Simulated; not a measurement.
## Ti2CH2O2 as a free-standing sheet: computed properties

Ti₂CH₂O₂:
```yaml
crystal:
  lattice:
    - [3.04675, 0.00000, 0.00000]
    - [-1.52338, 2.63856, 0.00000]
    - [0.00000, 0.00000, 40.00000]
  atoms:
    - { symbol: H, position: [0.33333, 0.66667, 0.41578] }
    - { symbol: O, position: [0.33333, 0.66667, 0.43985] }
    - { symbol: Ti, position: [0.66667, 0.33333, 0.47139] }
    - { symbol: C, position: [0.00000, 0.00000, 0.50000] }
    - { symbol: Ti, position: [0.33333, 0.66667, 0.52861] }
    - { symbol: O, position: [0.66667, 0.33333, 0.56015] }
    - { symbol: H, position: [0.66667, 0.33333, 0.58422] }
```
Free-standing layer in the xy plane with vacuum along z and no interaction between images.

Method: the unnamed program at the r²SCAN+D4 level (PAW). Lattice and atoms are relaxed at this level; other levels are named.

Structure:

```yaml
In-plane lattice: a = 3.047 Å
distance_between_the_outermost_nuclei: 6.74 Å
```

Electronic structure:

```yaml
electronic_character: metallic
work_function: 1.95 eV
```

Charges:

```yaml
bader_charges: H +0.52, O -1.31, Ti +1.81, C -2.03 e
```

Space group P-3m1 (M2XT2 MXene (fcc sites)-type). The layer was typed in or built on a layer type; whether it exists free-standing was not checked. The r²SCAN+D4 relaxation kept the symmetry of its start; its stability against distortions is not shown here. No spin polarisation was allowed. Without spin polarisation and U, an open-shell compound can come out a false metal.

Potentials: the later of the program's two PAW sets.
